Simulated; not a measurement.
## Data sheet: BaTiO3 (DFT)

BaTiO3:
```
CELL_PARAMETERS angstrom
      0.00000     2.89085    -2.91620
      0.00000     2.89085     2.91620
      3.97187     0.00000     0.00000
ATOMIC_POSITIONS crystal
  Ba 0.98709 0.01291 0.00000
  Ti 0.47086 0.52914 0.50000
  O  0.51143 0.48857 0.00000
  O  0.02231 0.49456 0.50000
  O  0.50544 0.97769 0.50000
```

Space group Amm2 (No. 38); conventional cell a = 3.972 Å, b = 5.782 Å, c = 5.832 Å, α = β = γ = 90.00°.

Method: PBE (plane waves, PAW). Geometry: relaxed at this level of theory. Other levels are named where they apply.

### Cell and energy

```json
{
 "volume_per_atom": "13.39 Å³",
 "density": "5.78 g/cm³",
 "Formation energy from the elements (no fitted shifts)": "-3.09 eV/atom"
}
```

### Electronic structure

```json
{
 "band_gap": "2.39 eV (indirect)",
 "valence_band_maximum": "at T (k = 0.500, 0.500, 0.500 in fractions of the reciprocal vectors)",
 "conduction_band_minimum": "at Γ",
 "smallest_direct_gap_on_the_standard_path": "2.90 eV",
 "electron_effective_mass": "0.57, 0.97, 1.5 mₑ (principal values)"
}
```

### Mechanics

```json
{
  "Bulk modulus (Birch–Murnaghan fit)": "87.0 GPa",
  "Pressure derivative B′": "9.1"
}
```

This is a known low-temperature phase of the composition, computed here at zero pressure and temperature. Symmetry was held in the PBE relaxation; whether a distortion lowers the energy is not shown. The run is not spin-polarised. The references are the lowest solids computed at this level, not always the standard phases (solids in place of the gases). Scalar-relativistic: spin–orbit coupling is off unless named, which matters more the heavier the elements.

Potentials: the later of the program's two PAW sets.
